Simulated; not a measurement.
Monolayer Ag (flat triangular-type, P6/mmm in the vacuum cell, 1 atoms) under equal strain ε along x and y, atoms relaxed, PBE (plane waves, PAW). Strained cells keep size and symmetry, so buckling is not allowed; words on stability below refer to the unstrained layer.

| ε (%) | tension xx (N/m) |
|---|---|
| -4 | -4.16 |
| -2 | -1.78 |
| 0 | -0.01 |
| 2 | ? |
| 4 | 2.23 |

### Question
Fit the shown tensions and predict the withheld one.

### Answer
A parabola gives σ = 0.02 + 79.6ε + (-612)ε² N/m, whose slope estimates C11 + C12. At ε = 0.02 that is 1.37 N/m. The run itself gave 1.29 N/m.

The layer was typed in or built on a layer type; whether it exists free-standing was not checked. It is flat by the symmetry kept. The PBE relaxation kept the symmetry of its start; its stability against distortions is not shown here. No spin polarisation was allowed.

Potentials: the later of the program's two PAW sets.
